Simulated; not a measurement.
Given:

SiTe:
```
SiTe
1.0
    5.02171     0.00000     0.00000
    0.00000     5.02171     0.00000
    0.00000     0.00000     4.00545
Si Te
2 2
Direct
  0.00000   0.50000   0.34257
  0.50000   0.00000   0.65743
  0.50000   0.50000   0.00000
  0.00000   0.00000   0.00000
```

This is the PBE+D3(BJ)-relaxed structure.

Q: All from PBE+D3(BJ) (plane waves, PAW), unless another level is named. Predict the electronic character.

A: metallic (no gap).

Q: Predict the density of states at the Fermi level.

A: 0.54 states/eV per atom (mean over ±0.08 eV).

Q: Predict the formation energy from the elements (no fitted shifts).

A: 0.42 eV/atom.

Q: Predict the gap with spin–orbit coupling.

A: none (metallic).

Space group P4/nmm. The start of the workflow was typed in or built on a structure type; neither database checked (COD, Materials Project) lists it. Whether it is the stable phase at ambient conditions was not checked. The cell was relaxed with PBE+D3(BJ) under the symmetry of its start; whether a distortion lowers the energy is not shown. The volume moved by -15 % from the start of the relaxation. Its formation energy is positive at this level, so the cell may be metastable or incomplete. The references are the lowest solids computed at this level, not always the standard phases. Scalar-relativistic: spin–orbit coupling is off unless named, which matters more the heavier the elements.

Potentials: the later of the program's two PAW sets.
